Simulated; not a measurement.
How far is this NiPt3 from the hull?

These are results of DFT PBE, scalar-relativistic, plane waves, PAW, not measurements. All cells share a 420 eV cutoff and Γ-centred k meshes spaced at most about 0.3 Å⁻¹ (about 0.25 or finer for metals, 2π included). Spin is collinear in cells that carry moments; the others ran without spin or lost their moments.

The zero of energy is the elements' standard structures at the same level; no fitted shifts are applied.

All energies are static (0 K, no zero-point motion). Spin–orbit coupling, which can matter for Pt, is left out. The magnetic state reached may not be the lowest.

The competitors are the elements and 3 reference phases of this chemical system (from databases or known types: Ni3Pt, NiPt, NiPt3), relaxed at the same level; other known phases may be missing.

The candidate was reached from: random cell.

```yaml
crystal:
  lattice:
    - [-2.56768, 2.56768, 2.56768]
    - [2.56768, -2.56768, 2.56768]
    - [2.56768, 2.56768, -2.56768]
  atoms:
    - { symbol: Ni, position: [0.00000, 0.00000, 0.00000] }
    - { symbol: Pt, position: [0.00000, 0.50000, 0.50000] }
    - { symbol: Pt, position: [0.50000, 0.00000, 0.50000] }
    - { symbol: Pt, position: [0.50000, 0.50000, 0.00000] }
```

**Question.** Where does it stand against these competitors?

**Answer.** Not the lowest form: another structure of the same formula lies lower. Its formation energy is 0.525 eV/atom. The lowest competing phase at this composition is this:

```csv
phase,space group,source,share of atoms,ΔE_f (eV/atom)
NiPt3,Pm-3m (No. 221),Materials Project,1.0000,-0.063
```

The candidate lies 0.59 eV/atom above this phase. The candidate matches no cell in the subsets of the Crystallography Open Database and the Materials Project at hand. A phase this far over the hull is unlikely to be made.
